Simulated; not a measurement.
**A decomposition energy, worked out: CdS2**

The calculation used DFT PBE, scalar-relativistic, plane waves, PAW. All cells share a 420 eV cutoff and Γ-centred k meshes spaced at most about 0.3 Å⁻¹ (about 0.25 or finer for metals, 2π included). No spin polarisation.

Energies over the elements count from the elements' standard structures at the same level, with no fitted energy shifts.

Temperature and zero-point effects are left out. Weakly bound directions are ill-defined at this level, which has no dispersion term (CdS2 I4/mmm). The reference form of S is held partly by dispersion forces, which this level lacks.

A trial structure of CdS2 (reached from: YbAu2 type (I4/mmm); relaxed: space group I4/mmm (No. 139), a = 3.713 Å, c = 10.007 Å) has a formation energy of 0.140 eV/atom. It holds S–S pairs (shortest 2.21 Å). At its composition the lowest mixture among the elements and 3 reference phases computed alike (others may be missing) consists of these:

```
       phase   source  ΔE_f (eV/atom)
   S (solid)  element          -0.001
CdS (P6_3mc)      COD          -0.660
```

The lowest database cell of S (-0.001) lies slightly below the reference, hence the non-zero entry.

Task: Write the balanced decomposition and find its energy per atom, per formula unit and per mole of formula units.

Result: Balancing Cd and S gives CdS2 → S + CdS. The left side holds 3 atoms, and the products take 1/3 (S) and 2/3 (CdS) of them. The mixture therefore lies at 1/3 × (-0.001) + 2/3 × (-0.660) = -0.440 eV/atom. The reaction energy is -0.440 − (0.140) = -0.580 eV/atom. Times 3 atoms that is -1.740 eV per CdS2, and times 96.485 it is -168 kJ per mole of CdS2. Decomposition is downhill, so the trial structure is unstable against this mixture.
